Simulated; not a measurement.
CuCl$_{2}$:
```xyz
6
Lattice="6.3523 0.0000 0.0000 0.0000 6.3523 0.0000 0.0000 0.0000 26.0000" Properties=species:S:1:pos:R:3 pbc="T T F"
Cu     0.0000     0.0000    13.0000
Cu     3.1762     3.1762    13.0000
Cl     1.5881     4.7643    13.0000
Cl     4.7643     1.5881    13.0000
Cl     1.5881     1.5881    13.0000
Cl     4.7643     4.7643    13.0000
```
The run is spin-polarised; directions of the spins, atom by atom: 1 -1 0 0 0 0.
Free-standing layer in the xy plane with vacuum along z and no interaction between images.

Relaxed with r²SCAN+D4.

Problem. All from r²SCAN+D4 (plane waves, PAW), unless another level is named. Give the electronic character.

Solution. metallic.

Problem. Give the work function.

Solution. 6.88 eV.

Space group P4/mmm (flat square MX2-type). The layer was typed in or built on a layer type; whether it exists free-standing was not checked. It is flat by the symmetry kept. Symmetry was held in the r²SCAN+D4 relaxation, as lowered by the spin order; its stability against distortions is not shown here. The final state is antiferromagnetic, the only order reached, not a proven ground state. Other orbital occupations within this spin state were not tried. No Hubbard U is applied. The compound may be a true metal, but semilocal functionals without U, or a wrong spin order, can also close a gap.

Potentials: the later of the program's two PAW sets.
